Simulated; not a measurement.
TiTlWO₅F: Quadrupolar parameters

The cell is a computed structure from the Materials Project (it need not be an observed phase), atoms as given.

Space group Ima2 (No. 46); a = 7.3678, b = 10.2516, c = 7.4775 Å.

```csv
site,Wyckoff,site symmetry,x,y,z
Ti,4b,m..,0.7500,0.2652,0.2506
Tl,4b,m..,0.2500,0.1461,0.9076
W,4a,..2,0.0000,0.0000,0.4869
O7,8c,1,0.9341,0.1279,0.3243
O9,4b,m..,0.2500,0.4336,0.0068
O12,8c,1,0.9354,0.1227,0.6906
F,4b,m..,0.7500,0.3186,0.5083
```

One atom of each set is listed; the run and its k-mesh use a cell of 18 atoms with edges of 7.34, 7.34, 7.34 Å.

All values are calculated (DFT, r2SCAN, plane waves and PAW, scalar-relativistic, 500 eV cutoff, Γ-centred 4×4×4 k-points, Fermi–Dirac smearing 0.02 eV), not measured.

Conventions: |V_zz| ≥ |V_yy| ≥ |V_xx|, η = (V_xx − V_yy)/V_zz, C_Q = eQV_zz/h. ν_Q = 3|C_Q|/[2I(2I − 1)].

47Ti: I = 5/2, Q = 302.0 mb; 17O: I = 5/2, Q = -25.58 mb. Nuclear quadrupole moments: year-2017 set (Pyykkö).

```
site  atoms                                                     first shell  C_Q (MHz)     η  ν_Q (MHz)
  Ti      2                          4 O at 1.84–2.03 Å, 2 F at 2.00–2.01 Å       62.2  0.01       9.32
  O7      4  1 W at 1.85 Å, 1 Ti at 2.03 Å, angle 147°; also 1 Tl at 3.34 Å     -0.923  0.68      0.139
  O9      2             2 W at 1.97 Å, angle 139°; also 2 Tl at 3.04–3.11 Å      -2.60  0.12      0.390
 O12      4  1 Ti at 1.84 Å, 1 W at 2.03 Å, angle 138°; also 1 Tl at 2.84 Å      -1.34  0.25      0.202
```

At O9 V_zz runs parallel to the line that joins its two neighbours (within 1°). At O12 V_zz points along the longer of its two bonds, to W (within 6°).

Tl, W, F have no stable isotope with a ground-state quadrupole moment in the table, so these sites are left out.

At this cell the r2SCAN pressure is -7 GPa, so with r2SCAN the cell would shrink if it were relaxed. The entry's cell may itself be off. The largest force is 1.4 eV/Å, so the atoms aren't at the calculated equilibrium and relaxing them would move these values. Without spin–orbit coupling the gradients at and beside W can be off by some per cent, at some sites by more.

Hardware: 1 thread of Arm Neoverse V1 (aarch64; 8 cores open to the job, memory cap 2.5 GiB, no GPU), a shared host with a load of 0.5 a core. Wall time 2.6 min, CPU time 2.6 min, peak memory 1.3 GiB.
